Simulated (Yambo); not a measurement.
Yambo run on BN (space group P-6m2, No. 187). The wavefunctions are norm-conserving PBEsol (Quantum ESPRESSO, 84 Ry, no spin-orbit coupling) ones on a 6×6×2 mesh (8 occupied bands); a = b = 2.5022 Å, c = 6.7656 Å, α = β = 90.00°, γ = 120.00°.

Yambo input:

```
rim_cut
gw0
dyson
el_el_corr
HF_and_locXC
ppa
em1d
RandQpts= 1000000
RandGvec= 1 Ry
EXXRLvcs= 84 Ry
VXCRLvcs= 336 Ry
Chimod= "HARTREE"
% BndsRnXp
 1 | 73 |
%
NGsBlkXp= 14 Ry
% LongDrXp
 1.0 | 1.0 | 1.0 |
%
PPAPntXp= 27.2114 eV
% GbndRnge
 1 | 73 |
%
GTermKind= "none"
DysSolver= "n"
ExtendOut
% QPkrange
 7 | 7 | 9 | 9 |
 13 | 13 | 8 | 9 |
 14 | 14 | 8 | 8 |
%
```

k points by index: 7 = M, 13 = K, 14 = H.

Table of the .qp output:

```
#    K-point    Band    Eo [eV]    E [eV]    E-Eo [eV]    Vxc [eV]    Vnlxc [eV]    Sc|Eo [eV]    Sc|E [eV]    dSc/dw|Eo [eV]    Re(Z)    Im(Z)
#
    7    9    4.316182    5.265066    0.948884    -11.19691    -6.286949    -3.774505    -3.961074    -5.349801    0.835699    -0.957366E-3
    13    8    -0.019402    -0.619596    -0.600194    -16.40897    -19.78045    2.627024    2.771294    -6.540033    0.806228    -0.001062
    13    9    4.448833    5.408685    0.959852    -10.86132    -5.593305    -4.115889    -4.308164    -5.450396    0.833125    -0.981515E-3
    14    8    0.000000    -0.593918    -0.593918    -16.46596    -19.82898    2.626181    2.769096    -6.547075    0.806060    -0.001061
```
(The two width columns are left out.) Convergence of these settings isn't established.

Geometry of the Materials Project entry, not relaxed at this level.

This is not the ordinary phase of the substance; no match was found in the copy of COD used, and its stability was not checked.

The distance between layers or molecules is the database entry's, not relaxed here. Functionals without dispersion can leave it too large, which widens gaps and weakens the response across layers: the numbers belong to this cell.
